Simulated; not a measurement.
Phonons of a relaxed structure of Ir by density-functional perturbation theory (low response-accuracy setting, no LO–TO term) at Γ and zone-boundary points with q components 0 or ½ of the primitive reciprocal vectors. Computed with r2SCAN (plane waves to 500 eV, PAW, scalar-relativistic). Γ-centred k-mesh 16×16×16, Fermi–Dirac smearing 0.05 eV. The values are rounded to 5 cm⁻¹; in metals and narrow-gap cells they move by 10 % and more with mesh and smearing.

```
Ir
1.0
    0.00000     1.92221     1.92221
    1.92221     0.00000     1.92221
    1.92221     1.92221     0.00000
Ir
1
Direct
  0.50000   0.50000   0.50000
```

Space group Fm-3m (No. 225), fcc (Cu type).

Question: Are there soft modes? Where, and how strong?

Answer: No instability shows at these points (nothing beyond 15i cm⁻¹, the threshold used here). Other wavevectors were not sampled, so this does not prove stability.

Question: Give the phonon wavenumbers.

Answer: 
| q | wavenumbers (cm⁻¹; i marks imaginary) |
|---|---|
| Γ | 0 (×3) |
| L (½, 0, 0) | 110 (×2), 195 |
| X (½, ½, 0) | 150 (×2), 180 |

No spin polarisation in the result.
